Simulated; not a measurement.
## AlGa2N2 and its competing phases

Method: DFT PBE, scalar-relativistic, plane waves, PAW. All cells share a 420 eV cutoff and Γ-centred k meshes spaced at most about 0.3 Å⁻¹ (about 0.25 or finer for metals, 2π included). No spin polarisation.

Formation energies are uncorrected and refer to the elements' standard structures at the same level (N₂ as a molecule).

These are static total energies at zero pressure. No dispersion correction is applied, so the spacing and binding between layers, chains or molecules are poorly described (AlGa2N2 P-3m1). In AlGa2N2 P-3m1 an odd number of electrons in the primitive cell allows no gap without spin; a larger cell or a magnetic state could open one.

The competitors are the elements and 8 reference phases of this chemical system (from databases or known types: Al2GaN3, Al3Ga, Al3GaN4, AlGa3, AlGa3N4, AlGaN2, AlN, GaN), relaxed at the same level; other known phases may be missing.

The candidate was reached from: CaZn2N2 type (P-3m1).

```
Al Ga N
1.0
     3.24353    0.00000    0.00000
    -1.62176    2.80898    0.00000
     0.00000    0.00000    8.70711
Al Ga N
1 2 2
Direct
  0.00000 0.00000 0.50000
  0.66667 0.33333 0.14739
  0.33333 0.66667 0.85261
  0.66667 0.33333 0.85416
  0.33333 0.66667 0.14584
```

Q: Where does it stand against these competitors?

A: Not stable. Its formation energy is 0.113 eV/atom. The lowest competing mixture at this composition is this:

```json
{"phase": "Ga", "space group": "-", "source": "element", "share of atoms": "0.2000", "ΔE_f (eV/atom)": "-0.0013"}
{"phase": "AlN", "space group": "P6_3mc (No. 186)", "source": "COD", "share of atoms": "0.4000", "ΔE_f (eV/atom)": "-1.368"}
{"phase": "GaN", "space group": "P6_3mc (No. 186)", "source": "Materials Project", "share of atoms": "0.4000", "ΔE_f (eV/atom)": "-0.443"}
```

The lowest database cell of Ga (-0.0013) lies slightly below the reference, hence the non-zero entry.

The mixture lies at -0.725 eV/atom, and the candidate lies 0.84 eV/atom above it. The candidate matches no cell in the subsets of the Crystallography Open Database and the Materials Project at hand. A phase this far over the hull is unlikely to be made.
